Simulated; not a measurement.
Si:
Space group Fd-3m, origin choice 1 (No. 227); a = b = c = 5.422 Å, α = β = γ = 90.00°

```json
[
 {"atom": "Si", "site": "8a", "symmetry": "-43m", "x": "0.0000", "y": "0.0000", "z": "0.0000"}
]
```
(The calculation used a cell of 2 atoms; values per cell refer to that cell.)

A property workflow with plane-wave PAW PBE+D3(BJ), all on one shared machine, so costs are rough. They are CPU times relative to one bare SCF run on the 9×9×9 mesh. Besides the number of calculations in a step, the k-points count: the DOS takes a denser mesh, and strains lower the symmetry, which leaves more distinct k-points on the same mesh.

| step | k-mesh, cutoff | relative cost |
|---|---|---|
| first relaxation (coarse mesh) | 8×8×8, 420 eV | 3 |
| final relaxation | 9×9×9, 420 eV | 2 |
| SCF, bands and DOS | 9×9×9 (DOS: 13×13×13), 420 eV | 6 |
| elastic tensor (finite strains) | 9×9×9, 420 eV | 20 |
| six volumes for the equation of state | 9×9×9, 420 eV | 6 |

The cell was relaxed with PBE+D3(BJ) under the symmetry of its start.

Potentials: the later of the program's two PAW sets.
